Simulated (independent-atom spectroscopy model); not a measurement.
X-ray reflectivity of BN / MgF₂ / GaN

Model calculation of the specular X-ray reflectivity by Parratt recursion with Névot-Croce roughness and Henke factors; no beam divergence or background; θ is the grazing angle of incidence, not 2θ. Photon energy 8047.8 eV; layers from the top.

```
layer  density (g/cm³)  thickness (nm)  roughness of its top (nm)
   BN             2.07            14.7                       0.97
 MgF₂             2.82            9.74                       0.11
  GaN             6.15       substrate                       0.77
```

```
θ (°)  log₁₀ R
 0.09     0.00
 0.13     0.00
 0.17     0.00
 0.21    -0.01
 0.25    -0.04
 0.29    -0.06
 0.33    -0.16
 0.37    -1.31
 0.41    -1.31
 0.45    -1.64
 0.49    -2.33
 0.53    -2.35
 0.57    -2.18
 0.61    -2.41
 0.65    -3.16
 0.69    -3.95
 0.73    -3.18
 0.77    -3.23
 0.81    -3.81
 0.85    -3.86
 0.89    -3.39
 0.93    -3.34
 0.97    -3.60
 1.01    -4.19
 1.05    -4.47
 1.09    -4.29
 1.13    -4.52
 1.17    -5.66
 1.21    -5.10
 1.25    -4.53
 1.29    -4.48
 1.33    -4.67
 1.37    -4.85
 1.41    -4.82
 1.45    -4.81
 1.49    -5.01
 1.53    -5.48
 1.57    -6.49
 1.61    -6.73
 1.65    -6.22
 1.69    -5.93
 1.73    -5.64
 1.77    -5.46
 1.81    -5.43
 1.85    -5.52
 1.89    -5.71
 1.93    -5.93
 1.97    -6.16
 2.01    -6.35
 2.05    -6.42
```

The reflectivity stays below one half from 0.37° on. Away from its ends the grid shows 7 minima deeper than 0.02 in log₁₀ R, and log₁₀ R is -6.4 at 2.05°.
